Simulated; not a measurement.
Input for the program (plane-wave DFT, PAW):

```yaml
crystal:
  lattice:
    - [1.5277854782, 0.882067357, 4.4388414846]
    - [-1.5277854782, 0.882067357, 4.4388414846]
    - [0.0, -1.7641347142, 4.4388414846]
  atoms:
    - { symbol: In, position: [0.5, 0.5, 0.5] }
    - { symbol: Pt, position: [0.0, 0.0, 0.0] }
basis:
  ecutwfc: 420
kpoints:
  mp_grid: { grid: [15, 15, 15] }
hamiltonian:
  xc: pbesol
scf:
  occupations: { method: gaussian, width: 0.1 }
output:
  forces: true
  stress: true
  eigenvalues: true
  write_density: true
  write_potential: true
  elf: true
  volumetric_format: npy
```

Run as
```bash
dft run input.yaml --threads 1 --pin off --max-ram 1331MiB --backend cpu --events-out ev --progress --plain --runs-dir out
```

All numbers below come from DFT PBEsol, scalar-relativistic, plane waves, PAW.

From the run's log, abridged:

```
Pseudopotentials: kind: paw
Pseudopotential: In, paw, valence charge 13, recommended cutoff 420 eV (normal)
Pseudopotential: Pt, paw, valence charge 18, recommended cutoff 420 eV (normal)
Functional definition: PBEsol
Crystal: 2 atoms, lattice volume = 35.891 Å³
Basis set: ecut = 420 eV, 675 PW (Γ), FFT grids on a1−a2, a2, −a2+a3, exchange–correlation on 48×64×48 points (8 copies of the dense FFT grid, shifted against one another)
Bands: 20, of which v1, the nominal top of the filled ones, is band 16 counted from 1 (15 counted from 0)
Symmetry: 12 space group operations
Space group: R-3m (ITA 166), of the structure as read, at distance tolerance 3.3e-5 Å
k-points: 344 of 3375
Initial density: superposition of atomic densities (neutral atoms: chi_scale 0, normalization atom), corrected by the library's trained network
Initial wavefunctions: pseudopotential atomic-orbital guess
Functional: x = pbesol(κ = 0.804, μ = 0.12345679), c = pbesol(β = 0.046)
SCF iter   1: F=—  HF=-17909.753925 eV  |F-HF|=—  |Δ(HF+E_count)|=         —  Δρ=7.57e-3  dr2=3.53e-2  ethr=1.77e-3  ⟨swp⟩=5.8  Hψ=29584  notcnv=0
SCF iter   2: F=—  HF=-17909.748487 eV  |F-HF|=—  |Δ(HF+E_count)|=   5.44e-3  Δρ=2.63e-3  dr2=4.17e-3  ethr=1.14e-4  ⟨swp⟩=1.3  Hψ=9780  notcnv=0
SCF iter   3: F=—  HF=-17909.747745 eV  |F-HF|=—  |Δ(HF+E_count)|=   7.43e-4  Δρ=1.08e-3  dr2=7.74e-4  ethr=1.35e-5  ⟨swp⟩=1.0  Hψ=6818  notcnv=0
SCF iter   4: F=—  HF=-17909.747535 eV  |F-HF|=—  |Δ(HF+E_count)|=   2.10e-4  Δρ=2.38e-4  dr2=4.30e-5  ethr=2.50e-6  ⟨swp⟩=2.6  Hψ=11183  notcnv=0
SCF iter   5: F=—  HF=-17909.747521 eV  |F-HF|=—  |Δ(HF+E_count)|=   1.38e-5  Δρ=5.65e-5  dr2=2.33e-6  ethr=1.39e-7  ⟨swp⟩=2.1  Hψ=8428  notcnv=0
SCF iter   6: F=-17909.747521 eV  HF=-17909.747521 eV  |F-HF|=2.89e-8  |Δ(HF+E_count)|=   4.30e-7  Δρ=1.26e-5  dr2=5.62e-8  ethr=3.23e-10  ⟨swp⟩=8.3  Hψ=46297  notcnv=0
SCF 1 converged in 6 iterations: F = -17909.747521 eV  dr2 = 5.62e-8
SCF converged after 6 iterations
Free energy (F): -17909.747521 eV
Harris-Foulkes:  -17909.747521 eV  (|F-HF|=2.89e-8)
Internal energy: -17909.744313 eV  (E = F + TS)
E sigma→0 (E₀):  -17909.745917 eV
Entropy (-TS):   -0.003207 eV (-1.604 meV/atom)
Fermi energy:    17.444311 eV
--- Per-component energies (eV) ---
  E_band       = -163.006801
  E_kinetic    = 883.425926
  E_local      = -2648.078188  (includes V_loc(G=0)·N_el)
  E_nonlocal   = 572.322445
  E_hartree    = 1013.744174
  E_xc         = -474.380960
  E_vxc        = -403.107680  (∫ρ·V_xc dr)
  E_paw        = -13401.307973  (= ΣΔE_a)
  E_vpaw       = -595.052695  (= ΣTr[D̂ρ^β])
  E_aug_tail   = 0.000213  (compensation charges beyond the density's cutoff)
  E_ewald      = -3855.992835
  E_core_change = 0.522884  (= ΣΔE_core)
  E_smearing   = -0.003207  (= −TS)
--- Forces (eV/Å), atoms counted from 1 ---
  atom   1  In     0.00000000     0.00000000     0.00000000
  atom   2  Pt     0.00000000     0.00000000     0.00000000
--- Stress (GPa, compression-positive) ---
       -0.297553       0.000000       0.000000
        0.000000      -0.297553       0.000000
        0.000000       0.000000      -6.451841
  P = ⅓ Tr σ = -2.3490 GPa (-23.490 kbar)
--- Band table (eV; the first three rows and the last of 344) ---
  k-point 0: bands = ["-80.7198", "-35.0650", "-34.8012", "-34.8012", "2.5670", "2.6414", "2.6414", "3.0526", "3.0526", "6.5793", "12.4293", "14.5663", "14.5663", "15.5135", "15.6119", "15.6119", "19.8137", "28.9617", "28.9617", "29.1405"]
  k-point 1: bands = ["-80.7195", "-35.0644", "-34.8065", "-34.8026", "2.5843", "2.6366", "2.6656", "3.0358", "3.0501", "6.6916", "12.5086", "14.4791", "14.6440", "14.8934", "15.5752", "16.3275", "19.8602", "28.0476", "28.7707", "29.1190"]
  k-point 2: bands = ["-80.7189", "-35.0628", "-34.8213", "-34.8064", "2.5805", "2.6742", "2.7347", "2.9888", "3.0430", "7.0283", "12.7209", "14.1632", "14.4621", "14.8699", "15.4724", "17.0922", "20.0482", "26.1235", "28.2925", "29.0422"]
  k-point 343: bands = ["-80.7195", "-35.0655", "-34.8065", "-34.8027", "2.6137", "2.6503", "2.6781", "3.0556", "3.0761", "8.4504", "9.8407", "13.6067", "14.3848", "14.5174", "15.4321", "15.4389", "27.4308", "28.1169", "29.2973", "29.6627"]
```

The calculation finished and met its thresholds.

Spin–orbit coupling is left out, which can shift energies with elements as heavy as these.

Cost: the PBEsol single point behind this (2 atoms in its input) took 29 s of wall time on one thread (processor not recorded). The program was a development build.
